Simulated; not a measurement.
## Pa3Ge (antiAuCu3 structure): a workflow

Level of theory: DFT, LDA, scalar-relativistic, collinear spin; plane waves to 420 eV with PAW datasets, Γ-centred 8×8×8 mesh, 0.05 eV Gaussian smearing; PAW files: the program's generated set soft_2.

The structure was built from a prototype; whether the compound forms in it isn't claimed.

Starting cell:

```
Pa Ge
1.0
     4.69790    0.00000    0.00000
     0.00000    4.69790    0.00000
     0.00000    0.00000    4.69790
Pa Ge
3 1
Direct
  0.00000 0.50000 0.50000
  0.50000 0.50000 0.00000
  0.50000 0.00000 0.50000
  0.00000 0.00000 0.00000
```

Starting moments (μB, in the order of the atoms): 2.0, 2.0, 2.0, 0.0.

The runs in order:

| run | level | k-mesh | kind | V (Å³/atom) | P (GPa) | E − E(final) (meV/atom) | gap on the mesh (eV) |
| --- | --- | --- | --- | --- | --- | --- | --- |
| 1 | LDA | 8×8×8 | fixed cell | 25.92 | -16.8 | 296.9 | metal |
| 2 | LDA | 8×8×8 | fixed cell | 24.62 | -14.0 | 171.7 | metal |
| 3 | LDA | 8×8×8 | fixed cell | 23.39 | -10.3 | 77.8 | metal |
| 4 | LDA | 8×8×8 | fixed cell | 22.22 | -5.6 | 19.4 | metal |
| 5 | LDA | 8×8×8 | fixed cell | 21.21 | -0.4 | 0.0 | metal |
| 6 | LDA | 8×8×8 | fixed cell | 21.19 | -0.2 | 0.0 | metal |

At this volume the pressure is -0.25 GPa; it isn't quite the equilibrium of this level of theory.

The final structure (symmetry read at 0.01 Å). It takes space group Pm-3m (No. 221, cubic). The conventional cell has a = 4.393 Å, b = 4.393 Å, c = 4.393 Å, α = 90.00°, β = 90.00°, γ = 90.00°. Pa (site symmetry 4/mmm) is surrounded by 8 Pa at 3.11 Å and 4 Ge at 3.11 Å. Ge (site symmetry m-3m) is surrounded by 12 Pa at 3.11 Å. (Neighbours are counted to 15 % beyond the shortest distance.)

| atom | site | symmetry | x | y | z |
| --- | --- | --- | --- | --- | --- |
| Pa | 3c | 4/mm.m | 0.0000 | 0.5000 | 0.5000 |
| Ge | 1a | m-3m | 0.0000 | 0.0000 | 0.0000 |

At the final geometry the gap, band path included, is zero (metallic) and no site carries a moment. The runs in the table took roughly 6 core-minutes.

**Why it comes out so.**

The calculation's cell holds 53 valence electrons, an odd number. Without magnetic order each band takes two, so one stays part-filled and the crystal must be a metal. (Only strong correlation, outside this picture, could make a Mott insulator of it.)

For elements this heavy, spin–orbit coupling would shift levels and gaps; it isn't included here. The starting moments died out; a magnetic state reached from other starts isn't excluded.
